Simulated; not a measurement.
A starting guess for SiRu₃:

```yaml
crystal:
  lattice:
    - [0.00000, 3.15397, 3.15397]
    - [3.15397, 0.00000, 3.15397]
    - [3.15397, 3.15397, 0.00000]
  atoms:
    - { symbol: Si, position: [0.00000, 0.00000, 0.00000] }
    - { symbol: Ru, position: [0.50000, 0.50000, 0.50000] }
    - { symbol: Ru, position: [0.25000, 0.25000, 0.25000] }
    - { symbol: Ru, position: [0.75000, 0.75000, 0.75000] }
```

Task: What pressure does PBE (plane waves, PAW) find here?

Result: -26.4 GPa.

Task: Cell and atoms are relaxed under the start's symmetry. What changes?

Result: The volume shrinks by 13.3 % and the energy changes by -197 meV/atom; space group Fm-3m. Structure at the end of this first relaxation, on a coarse k-mesh:
```yaml
crystal:
  lattice:
    - [0.00000, 3.00795, 3.00795]
    - [3.00795, 0.00000, 3.00795]
    - [3.00795, 3.00795, 0.00000]
  atoms:
    - { symbol: Si, position: [0.00000, 0.00000, 0.00000] }
    - { symbol: Ru, position: [0.50000, 0.50000, 0.50000] }
    - { symbol: Ru, position: [0.25000, 0.25000, 0.25000] }
    - { symbol: Ru, position: [0.75000, 0.75000, 0.75000] }
```

A made-up cell: these elements were put on the sites of a structure type; neither database checked (COD, Materials Project) lists it. Its standing as an ambient phase is unchecked. The cell was relaxed with PBE under the symmetry of its start; whether a distortion lowers the energy is not shown. The run is not spin-polarised.

Potentials: the later of the program's two PAW sets.
